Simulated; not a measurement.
Input file for the program:

Input:
```yaml
crystal:
  lattice:
    - [0.0, 2.7592, 2.7592]
    - [2.7592, 0.0, 2.7592]
    - [2.7592, 2.7592, 0.0]
  atoms:
    - { symbol: La, position: [0.0, 0.0, 0.0] }
    - { symbol: C, position: [0.5, 0.5, 0.5] }
kpoints:
  mp_grid: { grid: [8, 8, 8] }
basis: { xc_grid: 2 }
hamiltonian:
  xc: pbe
  pseudopotentials: { kind: paw }
scf:
  occupations: { method: gaussian, width: 0.05 }
relax:
  f_tol: 0.02
  max_steps: 150
  cell: {}
output: { eigenvalues: true }
```

Output (shortened):

```
Pseudopotential: La, paw, valence charge 11
Pseudopotential: C, paw, valence charge 4
Functional definition: PBE
Crystal: 2 atoms, lattice volume = 42.013 Å³
Basis set: ecut = 420 eV, 869 PW (Γ), exchange–correlation on 54×54×54 points (8 copies of the dense FFT grid, shifted against one another)
Bands: 12, of which v1, the nominal top of the filled ones, is band 8 counted from 1 (7 counted from 0)
Symmetry: 48 space group operations
Space group: Fm-3m (ITA 225), of the structure as read, at distance tolerance 3.5e-5 Å
k-points: 29 of 512
SCF iter   1: F=—  HF=-6500.231772 eV  |F-HF|=—  |Δ(HF+E_count)|=         —  Δρ=2.75e-3  dr2=3.93e-3  ethr=1.77e-3  ⟨swp⟩=3.8  Hψ=1639  notcnv=0
preconditioner: auto → Kerker (q_TF=auto, 2.298 Å⁻¹)
SCF iter   2: F=—  HF=-6500.230799 eV  |F-HF|=—  |Δ(HF+E_count)|=   9.73e-4  Δρ=1.01e-3  dr2=4.23e-4  ethr=2.62e-5  ⟨swp⟩=2.6  Hψ=788  notcnv=0
SCF iter   3: F=—  HF=-6500.230835 eV  |F-HF|=—  |Δ(HF+E_count)|=   3.63e-5  Δρ=4.30e-4  dr2=8.03e-5  ethr=2.82e-6  ⟨swp⟩=2.0  Hψ=423  notcnv=0
SCF iter   4: F=—  HF=-6500.230847 eV  |F-HF|=—  |Δ(HF+E_count)|=   1.21e-5  Δρ=8.06e-5  dr2=2.67e-6  ethr=5.36e-7  ⟨swp⟩=2.9  Hψ=541  notcnv=0
SCF iter   5: F=—  HF=-6500.230848 eV  |F-HF|=—  |Δ(HF+E_count)|=   8.12e-7  Δρ=1.95e-5  dr2=1.97e-7  ethr=1.78e-8  ⟨swp⟩=2.0  Hψ=426  notcnv=0
SCF iter   6: F=-6500.230848 eV  HF=-6500.230848 eV  |F-HF|=2.26e-9  |Δ(HF+E_count)|=   4.45e-8  Δρ=7.50e-6  dr2=2.62e-8  ethr=6.67e-10  ⟨swp⟩=5.7  Hψ=1642  notcnv=0
SCF 1 converged in 6 iterations: F = -6500.230848 eV  dr2 = 2.62e-8
relax step   1: F+E_penalty+E_count = -6500.23084807 eV  Δ(F+E_penalty+E_count) = +0.000e0 eV  max|allowed force component| = 0.0 eV/Å  Δτ_max = 0.0000 Å  P = -3.564 GPa  Ω = 42.013 Å³  (6 SCF iters, dr2 threshold 1.00e-7 eV, accepted)
Crystal: 2 atoms, lattice volume = 36.481 Å³
Basis set: ecut = 420 eV, 725 PW (Γ), exchange–correlation on 54×54×54 points (8 copies of the dense FFT grid, shifted against one another)
iter 1 solved again at ethr=6.29e-4 eV; its pass at ethr=3.10e-3 eV (dr2=9.44e-2 eV) is discarded
SCF iter   1: F=—  HF=-6500.189731 eV  |F-HF|=—  |Δ(HF+E_count)|=         —  Δρ=1.33e-2  dr2=9.66e-2  ethr=6.29e-4  ⟨swp⟩=1.6  Hψ=3294  notcnv=0
preconditioner: auto → none
SCF iter   2: F=—  HF=-6500.170873 eV  |F-HF|=—  |Δ(HF+E_count)|=   1.89e-2  Δρ=1.67e-3  dr2=5.77e-4  ethr=6.29e-4  ⟨swp⟩=2.2  Hψ=590  notcnv=0
SCF iter   3: F=—  HF=-6500.170764 eV  |F-HF|=—  |Δ(HF+E_count)|=   1.09e-4  Δρ=7.52e-4  dr2=1.24e-4  ethr=3.84e-6  ⟨swp⟩=2.4  Hψ=495  notcnv=0  defer=1
SCF iter   4: F=—  HF=-6500.170742 eV  |F-HF|=—  |Δ(HF+E_count)|=   2.12e-5  Δρ=3.63e-5  dr2=3.49e-7  ethr=8.23e-7  ⟨swp⟩=2.1  Hψ=572  notcnv=0  defer=1
iter 5 did not close the SCF: its close was put off for the readings that it lacked (scf_convergence_deferred on its scf_iter line)
SCF iter   5: F=-6500.170743 eV  HF=-6500.170743 eV  |F-HF|=1.48e-8  |Δ(HF+E_count)|=   1.29e-7  Δρ=1.29e-5  dr2=4.72e-8  ethr=2.32e-9  ⟨swp⟩=2.0  Hψ=558  notcnv=0  defer=1
SCF iter   6: F=-6500.170743 eV  HF=-6500.170743 eV  |F-HF|=1.87e-10  |Δ(HF+E_count)|=   7.86e-9  Δρ=3.13e-6  dr2=2.11e-9  ethr=3.15e-10  ⟨swp⟩=2.7  Hψ=1091  notcnv=0
SCF 2 converged in 6 iterations: F = -6500.170743 eV  dr2 = 2.11e-9
relax step   2: F+E_penalty+E_count = -6500.17074263 eV  Δ(F+E_penalty+E_count) = +6.011e-2 eV  max|allowed force component| = 0.0 eV/Å  Δτ_max = 0.0000 Å  P = +9.164 GPa  Ω = 36.481 Å³  energy of the carried Pulay correction = +4.314e-3 eV  (6 SCF iters, dr2 …
Crystal: 2 atoms, lattice volume = 40.302 Å³
Basis set: ecut = 420 eV, 749 PW (Γ), exchange–correlation on 54×54×54 points (8 copies of the dense FFT grid, shifted against one another)
iter 1 solved again at ethr=4.56e-4 eV; its pass at ethr=3.10e-3 eV (dr2=6.85e-2 eV) is discarded
SCF iter   1: F=—  HF=-6500.268569 eV  |F-HF|=—  |Δ(HF+E_count)|=         —  Δρ=1.03e-2  dr2=6.98e-2  ethr=4.56e-4  ⟨swp⟩=1.0  Hψ=3350  notcnv=0
preconditioner: auto → Kerker (q_TF=auto, 2.314 Å⁻¹)
SCF iter   2: F=—  HF=-6500.255158 eV  |F-HF|=—  |Δ(HF+E_count)|=   1.34e-2  Δρ=1.96e-3  dr2=1.42e-3  ethr=4.56e-4  ⟨swp⟩=2.1  Hψ=588  notcnv=0
SCF iter   3: F=—  HF=-6500.255075 eV  |F-HF|=—  |Δ(HF+E_count)|=   8.34e-5  Δρ=1.10e-3  dr2=3.98e-4  ethr=9.49e-6  ⟨swp⟩=2.6  Hψ=576  notcnv=0  defer=2
SCF iter   4: F=—  HF=-6500.255178 eV  |F-HF|=—  |Δ(HF+E_count)|=   1.03e-4  Δρ=2.09e-4  dr2=2.58e-5  ethr=2.65e-6  ⟨swp⟩=2.1  Hψ=556  notcnv=0  defer=2
SCF iter   5: F=—  HF=-6500.255181 eV  |F-HF|=—  |Δ(HF+E_count)|=   2.58e-6  Δρ=5.33e-5  dr2=1.58e-6  ethr=1.72e-7  ⟨swp⟩=2.0  Hψ=454  notcnv=0  defer=2
SCF iter   6: F=—  HF=-6500.255181 eV  |F-HF|=—  |Δ(HF+E_count)|=   4.26e-7  Δρ=1.32e-5  dr2=4.16e-8  ethr=1.06e-8  ⟨swp⟩=2.1  Hψ=536  notcnv=0  defer=2
SCF iter   7: F=—  HF=-6500.255181 eV  |F-HF|=—  |Δ(HF+E_count)|=   3.10e-8  Δρ=2.49e-6  dr2=3.32e-9  ethr=2.77e-10  ⟨swp⟩=2.3  Hψ=508  notcnv=0  defer=2
SCF iter   8: F=—  HF=-6500.255181 eV  |F-HF|=—  |Δ(HF+E_count)|=  1.04e-10  Δρ=4.66e-7  dr2=7.28e-11  ethr=2.22e-11  ⟨swp⟩=2.7  Hψ=564  notcnv=0  defer=2
SCF iter   9: F=-6500.255181 eV  HF=-6500.255181 eV  |F-HF|=9.09e-13  |Δ(HF+E_count)|=  5.64e-11  Δρ=6.15e-8  dr2=8.78e-13  ethr=1.00e-12  ⟨swp⟩=6.1  Hψ=1450  notcnv=0
SCF 3 converged in 9 iterations: F = -6500.255181 eV  dr2 = 8.78e-13
relax step   3: F+E_penalty+E_count = -6500.25518116 eV  Δ(F+E_penalty+E_count) = -2.433e-2 eV  max|allowed force component| = 0.0 eV/Å  Δτ_max = 0.0000 Å  P = -0.718 GPa  Ω = 40.302 Å³  energy of the carried Pulay correction = +1.272e-3 eV  (9 SCF iters, accepted)
Crystal: 2 atoms, lattice volume = 39.892 Å³
iter 1 solved again at ethr=4.00e-6 eV; its pass at ethr=3.10e-3 eV (dr2=5.99e-4 eV) is discarded
SCF iter   1: F=—  HF=-6500.256501 eV  |F-HF|=—  |Δ(HF+E_count)|=         —  Δρ=9.54e-4  dr2=5.63e-4  ethr=4.00e-6  ⟨swp⟩=1.7  Hψ=2986  notcnv=0
preconditioner: auto → Kerker (q_TF=auto, 2.318 Å⁻¹)
SCF iter   2: F=—  HF=-6500.256395 eV  |F-HF|=—  |Δ(HF+E_count)|=   1.06e-4  Δρ=2.24e-4  dr2=1.82e-5  ethr=3.75e-6  ⟨swp⟩=2.0  Hψ=441  notcnv=0
SCF iter   3: F=—  HF=-6500.256390 eV  |F-HF|=—  |Δ(HF+E_count)|=   5.30e-6  Δρ=1.25e-4  dr2=5.19e-6  ethr=1.21e-7  ⟨swp⟩=1.5  Hψ=399  notcnv=0
SCF iter   4: F=—  HF=-6500.256392 eV  |F-HF|=—  |Δ(HF+E_count)|=   2.15e-6  Δρ=2.23e-5  dr2=2.83e-7  ethr=3.46e-8  ⟨swp⟩=2.2  Hψ=451  notcnv=0
SCF iter   5: F=-6500.256392 eV  HF=-6500.256392 eV  |F-HF|=1.55e-9  |Δ(HF+E_count)|=   9.50e-8  Δρ=2.45e-6  dr2=2.86e-9  ethr=1.33e-9  ⟨swp⟩=5.1  Hψ=1709  notcnv=0
SCF 4 converged in 5 iterations: F = -6500.256392 eV  dr2 = 2.86e-9
relax step   4: F+E_penalty+E_count = -6500.25639179 eV  Δ(F+E_penalty+E_count) = -1.211e-3 eV  max|allowed force component| = 0.0 eV/Å  Δτ_max = 0.0000 Å  P = +0.024 GPa  Ω = 39.892 Å³  energy of the carried Pulay correction = +1.585e-3 eV  (5 SCF iters, dr2 …
Crystal: 2 atoms, lattice volume = 39.892 Å³
iter 1 solved again at ethr=7.41e-8 eV; its pass at ethr=3.10e-3 eV (dr2=1.11e-5 eV) is discarded
SCF iter   1: F=—  HF=-6500.255213 eV  |F-HF|=—  |Δ(HF+E_count)|=         —  Δρ=1.14e-4  dr2=1.10e-6  ethr=7.41e-8  ⟨swp⟩=3.0  Hψ=2671  notcnv=0
preconditioner: auto → Kerker (q_TF=auto, 2.318 Å⁻¹)
SCF iter   2: F=—  HF=-6500.255207 eV  |F-HF|=—  |Δ(HF+E_count)|=   5.82e-6  Δρ=5.78e-5  dr2=1.73e-7  ethr=7.34e-9  ⟨swp⟩=2.0  Hψ=441  notcnv=0
SCF iter   3: F=—  HF=-6500.255208 eV  |F-HF|=—  |Δ(HF+E_count)|=   7.94e-7  Δρ=2.00e-5  dr2=2.03e-8  ethr=1.15e-9  ⟨swp⟩=2.0  Hψ=441  notcnv=0
SCF iter   4: F=—  HF=-6500.255208 eV  |F-HF|=—  |Δ(HF+E_count)|=   1.02e-7  Δρ=5.52e-7  dr2=7.16e-11  ethr=1.35e-10  ⟨swp⟩=2.0  Hψ=444  notcnv=0
SCF iter   5: F=-6500.255208 eV  HF=-6500.255208 eV  |F-HF|=2.73e-12  |Δ(HF+E_count)|=  7.55e-11  Δρ=1.17e-7  dr2=6.64e-12  ethr=1.00e-12  ⟨swp⟩=5.8  Hψ=1334  notcnv=0
SCF 5 converged in 5 iterations: F = -6500.255208 eV  dr2 = 6.64e-12
relax step   5: F+E_penalty+E_count = -6500.25520811 eV  Δ(F+E_penalty+E_count) = +1.184e-3 eV  max|allowed force component| = 0.0 eV/Å  Δτ_max = 0.0000 Å  P = -0.026 GPa  Ω = 39.892 Å³  stress off target by 2.58e-2 GPa  SCF on the basis re-selected at this …
basis re-selected at this cell: Δ(F+E_penalty+E_count) = +1.184e-3 eV, ΔP = -0.050 GPa vs the last step
the relaxation is at rest under the 48 symmetry operations that the run kept from its start: a minimum is not shown …
SCF converged after 5 iterations
Stability not checked: this state was not tested for a lower state beside it, because too few of the mixer's solves of this state at the end of the SCF gave a …
Free energy (F): -6500.255208 eV
Harris-Foulkes:  -6500.255208 eV  (|F-HF|=2.73e-12)
Internal energy: -6500.249818 eV  (E = F + TS)
E sigma→0 (E₀):  -6500.252513 eV
Entropy (-TS):   -0.005390 eV (-2.695 meV/atom)
Fermi energy:    10.773645 eV
--- Per-component energies (eV) ---
  E_band       = -9.483400
  E_kinetic    = 276.344443
  E_local      = -340.263309  (includes V_loc(G=0)·N_el)
  E_nonlocal   = 122.587314
  E_hartree    = 103.390798
  E_xc         = -186.740331
  E_vxc        = -206.201525  (∫ρ·V_xc dr)
  E_paw        = -5514.491634  (= ΣΔE_a)
  E_vpaw       = -68.731896  (= ΣTr[D̂ρ^β])
  E_aug_tail   = 0.000004  (compensation charges beyond the density's cutoff)
  E_ewald      = -961.077104
  E_smearing   = -0.005390  (= −TS)
  E_closure    = 0.000000  (closes the sum)
  Σ components = -6500.255208   (vs F -6500.255208, Δ=0.00e0)
  [band-id]    e_kinetic+e_local+e_nonlocal+2·e_hartree+e_vxc+e_vpaw+e_augmentation_tail = -9.483372   (vs E_band -9.483400, Δ=2.87e-5)
--- Forces (eV/Å), atoms counted from 1 ---
  atom   1  La     0.00000000     0.00000000     0.00000000
  atom   2  C      0.00000000     0.00000000     0.00000000
  max |Σ_I F_I| component: 0.0 eV/Å
--- Stress (GPa, compression-positive) ---
       -0.025847       0.000000       0.000000
        0.000000      -0.025847       0.000000
        0.000000       0.000000      -0.025847
  P = ⅓ Tr σ = -0.0258 GPa (-0.258 kbar)
--- Band table (eV; the first three rows and the last of 29) ---
  k-point 0: bands = ["-20.3721", "-3.5502", "-3.5502", "-3.5502", "2.0865", "11.2522", "11.2522", "11.2522", "13.4897", "13.4897", "13.4897", "13.8129"]
  k-point 1: bands = ["-20.3473", "-3.8348", "-3.5674", "-3.5674", "2.4225", "10.6454", "10.8696", "10.8696", "13.1667", "13.6796", "13.6796", "14.3011"]
  k-point 2: bands = ["-20.2865", "-4.4277", "-3.6086", "-3.6086", "3.1527", "9.4934", "10.1641", "10.1641", "13.2402", "14.0193", "14.0193", "14.6232"]
  k-point 28: bands = ["-20.1420", "-4.4126", "-4.4126", "-4.1625", "2.8686", "9.6270", "10.8760", "10.8760", "13.5181", "13.5181", "14.4731", "14.4731"]
--- Relaxed structure (4 steps of the walk, 3 accepted, 1 SCFs on fresh bases) ---
  F+E_penalty+E_count = -6500.25520811 eV   max|allowed force component| = 0.0 eV/Å   (the final SCF, on the basis selected at the relaxed cell)
  cell:  # Å, volume = 39.8921 Å³
    - [0.0, 2.7119751077361216, 2.7119751077361216]
    - [2.7119751077361216, 0.0, 2.7119751077361216]
    - [2.7119751077361216, 2.7119751077361216, 0.0]
  atoms:
    - { symbol: La, position: [1.8712194413750718e-47, -1.85468740876215e-47, -2.2452566792424247e-47] }
    - { symbol: C, position: [0.5, 0.5, 0.5] }
```

Cost: very roughly 5 core-seconds on shared cores.

The start of the workflow was typed in or built on a structure type; neither database checked (COD, Materials Project) lists it. Its standing as an ambient phase is unchecked. The PBE relaxation kept the symmetry of its start; its stability against distortions is not shown here. Its formation energy is positive at this level, so the cell may be metastable or incomplete. The run is without spin polarisation: no magnetic state was tried, though the carbon 2p bands are partly empty and one could lie lower. Spin–orbit coupling is left out.

Potentials: the later of the program's two PAW sets.

The program is a plane-wave DFT code.
